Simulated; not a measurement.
**Loss of NH3 from GaF3 with NH3**

The calculation used DFT PBE+D3(BJ), scalar-relativistic, plane waves, PAW.

Settings: cutoff 420 eV, Γ-centred mesh 6×6×4 on the computed 12-atom cell, Gaussian smearing of 0.02 eV; no spin polarisation for the host; each changed cell takes a mesh and smearing chosen by its own gap and starts from the host's moments or customary ones, or runs without spin. Cells and atoms are relaxed to the nearest stationary point that keeps the symmetry of their start (forces under 0.02 to 0.04 eV/Å, stress under 0.1 to 0.2 GPa); energies are at zero smearing, without zero-point or thermal terms.

Relaxed crystal, with 2 NH3 in the cell:

```yaml
crystal:
  lattice:
    - [4.78565, -2.01377, 0.00775]
    - [4.78565, 2.01377, 0.00775]
    - [-4.61176, 0.00000, 5.22745]
  atoms:
    - { symbol: Ga, position: [0.50000, 0.50000, 0.50000] }
    - { symbol: H, position: [0.17751, 0.17751, 0.04815] }
    - { symbol: H, position: [0.82249, 0.82249, 0.95185] }
    - { symbol: H, position: [0.63361, 0.04240, 0.76059] }
    - { symbol: H, position: [0.95760, 0.36639, 0.23941] }
    - { symbol: H, position: [0.36639, 0.95760, 0.23941] }
    - { symbol: H, position: [0.04240, 0.63361, 0.76059] }
    - { symbol: N, position: [0.22120, 0.22120, 0.22733] }
    - { symbol: N, position: [0.77880, 0.77880, 0.77267] }
    - { symbol: F, position: [0.51926, 0.51926, 0.24190] }
    - { symbol: F, position: [0.48074, 0.48074, 0.75810] }
    - { symbol: F, position: [0.00000, 0.00000, 0.50000] }
```

Cases: (1) atoms 2, 3, 4, 5, 6, 7, 8, 9 removed; (2) atoms 2, 5, 6, 8 removed.

Question: What does it cost to move each NH3 into the gas, before and after the rest relaxes?

Answer:
```
case NH3 removed left frozen (eV each) relaxed (eV each) relaxed (kJ/mol)  ΔV (%) space group gap (eV)
   1            2     GaF3              2.38               1.91               185   -37.6         C2/m      3.79
   2            1  GaH3NF3              2.28               1.31               127    -3.0           Cm      5.40
```

The emptied cells are the nearest stationary points found and need not be the stable phases of those compositions.

In GaF3 a bond of the host changes by more than 0.6 Å or the volume by a third: the framework has rearranged or swollen or shrunk strongly, and the figure may no longer describe a topotactic step.

Cost: 3 runs of about 5.6 core-minutes in all, on Arm Neoverse V1 (shared hosts).